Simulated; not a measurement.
TiS$_{2}$:
```cif
data_S2Ti
_chemical_formula_sum 'Ti1 S2'
_space_group_name_H-M_alt 'P-3m1'
_space_group_IT_number 164
_space_group_name_Hall '-P 3 2"'
_cell_length_a 3.41480
_cell_length_b 3.41480
_cell_length_c 5.78908
_cell_angle_alpha 90.000
_cell_angle_beta 90.000
_cell_angle_gamma 120.000
loop_
_atom_site_label
_atom_site_type_symbol
_atom_site_symmetry_multiplicity
_atom_site_Wyckoff_symbol
_atom_site_fract_x
_atom_site_fract_y
_atom_site_fract_z
_atom_site_occupancy
Ti1 Ti 1 a 0.00000 0.00000 0.00000 1
S1 S 2 d 0.33333 0.66667 0.24213 1
```

Relaxed with r²SCAN+D4.

### Question
Decompose the optical modes at the zone centre into irreducible representations, and say which are infrared and Raman allowed.

### Answer
Point group -3m: Γ_opt = A1g + A2u + Eg + Eu. Infrared: A2u, Eu. Raman: A1g, Eg.

### Question
Assign frequencies (DFPT, r²SCAN+D4 in a plane-wave PAW code; without the LO–TO term).

### Answer
Eu 100, Eg 250, A1g 342, A2u 377 cm⁻¹.

Symmetry was held in the r²SCAN+D4 relaxation; phonons on a q-mesh show no instability. The run is not spin-polarised.

Potentials: the later of the program's two PAW sets.
